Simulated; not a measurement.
Cs2KInCl6 in space group Fm-3m (No. 225; K on 4b, Cs on 8c, In on 4a, Cl on 24e) at seven volumes, PBEsol (plane waves, PAW), atoms relaxed at each in a fixed cubic cell. One row is withheld.

```csv
V (Å³/atom),P (GPa),gap on the k-mesh (eV)
29.379,2.32,3.94
30.348,1.39,3.83
31.316,?,?
32.285,-0.01,3.63
33.253,-0.51,3.55
34.222,-0.92,3.48
35.190,-1.26,3.42
```

Question: Fit the shown pressures and predict the withheld one.

Answer: P = (3/2)B₀(x^(7/2) − x^(5/2))[1 + (3/4)(B′ − 4)(x − 1)] with x = (V₀/V)^(2/3). Least squares on the six rows gives V₀ = 32.279 Å³/atom, B₀ = 18.8 GPa, B′ = 5.84. At V = 31.316, x = 1.0204 and P = 0.62 GPa. The run itself gave 0.62 GPa.

Question: Do the same for the gap.

Answer: A parabola in y = ln(V/V₀) gives E_g = 3.63 + (-2.9)y + (5)y² eV; at y = -0.0303 that is 3.72 eV. The run gave 3.72 eV.

The workflow started from a Materials Project entry (that database holds measured and hypothetical structures alike); the Crystallography Open Database copy checked does not list it. Its standing as an ambient phase is unchecked. Symmetry was held in the PBEsol relaxation; its stability against distortions is not shown here. Scalar-relativistic: spin–orbit coupling is off unless named, which matters more the heavier the elements.

Potentials: the later of the program's two PAW sets.
